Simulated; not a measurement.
InSe — ¹¹³In NMR of the central transition

Cell: a Materials Project structure (computed, not necessarily an observed phase), atoms as given.

Space group P6_3/mmc (No. 194); a = 4.0417, c = 17.4284 Å, γ = 120.00°.

| site | Wyckoff | site symmetry | x | y | z |
| --- | --- | --- | --- | --- | --- |
| In | 4f | 3m. | 0.3333 | 0.6667 | 0.3303 |
| Se | 4f | 3m. | 0.3333 | 0.6667 | 0.5973 |

One atom of each set is listed.

The numbers come from a DFT calculation (PBE, plane waves and PAW, scalar-relativistic, 420 eV cutoff, Γ-centred 9×9×2 k-points, Fermi–Dirac smearing 0.05 eV).

¹¹³In has I = 9/2 and Q = 761.0 mb (Pyykkö 2018); at 7.05 T its Larmor frequency is ν₀ = 66.0 MHz (from the bare nuclear moment; shielding lowers the observed one by a per cent or two). Only the quadrupole interaction is simulated: positions count from each site's isotropic chemical shift, and shift anisotropy, dipolar and J coupling are left out.

Question: What does the ¹¹³In spectrum (static powder) show for each site?

Answer: 

| site | first shell | C_Q (MHz) | η | P_Q (MHz) | δ_QIS (ppm) | breadth (kHz) |
| --- | --- | --- | --- | --- | --- | --- |
| In | 3 Se at 2.65 Å; also 1 In at 2.80 Å | -199 | 0.00 | 199 | -12607 | 4335 |

δ_QIS = −(ν_Q²/30ν₀²)[I(I+1) − 3/4](1 + η²/3) × 10⁶ ppm with ν_Q = 3|C_Q|/[2I(2I−1)]; it falls as 1/B₀² in ppm, and the breadth as 1/B₀ in kHz.

An axis of threefold or higher order runs through In, so V_zz lies along it and η is zero.

Without spin–orbit coupling (the program notes it for In) the gradients can shift by some per cent, and by up to a factor of two, as the program warns.

The run took 29 s of wall time (29 s of CPU time) and 0.67 GiB at its peak, on 1 thread of Arm Neoverse V2 (aarch64; 8 cores open to the job, memory cap 3.0 GiB, no GPU), a shared host with a load of 0.6 a core.
